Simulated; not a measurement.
MgF₂:
Space group P-3m1 (No. 164); a = b = 3.0946 Å, c = 4.4098 Å, α = β = 90.00°, γ = 120.00°

| atom | site | symmetry | x | y | z |
|---|---|---|---|---|---|
| Mg | 1a | -3m. | 0.0000 | 0.0000 | 0.0000 |
| F | 2d | 3m. | 0.3333 | 0.6667 | 0.2135 |

Relaxed at zero pressure with PBE+D3(BJ) (plane waves, PAW).

The volume is raised by 9 % and shape and atoms relax at that volume. What pressure results, and how do the axes share the change?

-1.1 GPa; a 0.5 %, b 0.5 %, c 7.9 %; the energy rises by 4 meV/atom.

The gap sampled on the k-mesh is 6.81 eV before. And after?

6.83 eV.

Give the new structure.


Space group P-3m1 (No. 164); a = b = 3.110 Å, c = 4.759 Å, α = β = 90.00°, γ = 120.00°

```json
[
 {"atom": "Mg", "site": "1a", "symmetry": "-3m.", "x": "0.0000", "y": "0.0000", "z": "0.0000"},
 {"atom": "F", "site": "2d", "symmetry": "3m.", "x": "0.3333", "y": "0.6667", "z": "0.1978"}
]
```

The phase is kept; no other phase was compared at this pressure.

The start of the workflow was typed in or built on a structure type; neither database checked (COD, Materials Project) lists it. It is not the phase usual at ambient conditions (space group No. 136). The cell was relaxed with PBE+D3(BJ) under the symmetry of its start; whether a distortion lowers the energy is not shown.

Potentials: the earlier of the program's two PAW sets.
